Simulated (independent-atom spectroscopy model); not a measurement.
# X-ray reflectivity of Si₃N₄ / GaN

Simulated: specular X-ray reflectivity by Parratt recursion with Névot-Croce roughness and Henke factors; no beam divergence or background; θ is the grazing angle of incidence, not 2θ. Photon energy 8047.8 eV; layers from the top.

```tsv
layer	density (g/cm³)	thickness (nm)	roughness of its top (nm)
Si₃N₄	3.04	50.8	0.65
GaN	6.15	substrate	0.26
```

```tsv
θ (°)	log₁₀ R
0.07	0.00
0.09	0.00
0.11	-0.01
0.13	-0.01
0.15	-0.01
0.17	-0.01
0.19	-0.01
0.21	-0.02
0.23	-0.03
0.25	-0.06
0.27	-0.29
0.29	-0.31
0.31	-0.16
0.33	-0.32
0.35	-0.76
0.37	-0.87
0.39	-1.91
0.41	-1.64
0.43	-1.34
0.45	-1.80
0.47	-3.24
0.49	-1.82
0.51	-1.80
0.53	-2.54
0.55	-2.89
0.57	-2.11
0.59	-2.18
0.61	-3.04
0.63	-3.05
0.65	-2.38
0.67	-2.46
0.69	-3.32
0.71	-3.34
0.73	-2.65
0.75	-2.70
0.77	-3.45
0.79	-3.72
0.81	-2.90
0.83	-2.89
0.85	-3.50
0.87	-4.24
0.89	-3.17
0.91	-3.07
0.93	-3.54
0.95	-5.10
0.97	-3.45
0.99	-3.25
1.01	-3.58
1.03	-5.58
1.05	-3.76
1.07	-3.43
1.09	-3.64
1.11	-4.80
1.13	-4.13
1.15	-3.63
1.17	-3.72
1.19	-4.48
1.21	-4.58
1.23	-3.85
1.25	-3.82
```

The reflectivity stays below one half from 0.33° on. Away from its ends the grid shows 12 minima deeper than 0.02 in log₁₀ R, and log₁₀ R is -3.8 at 1.25°.
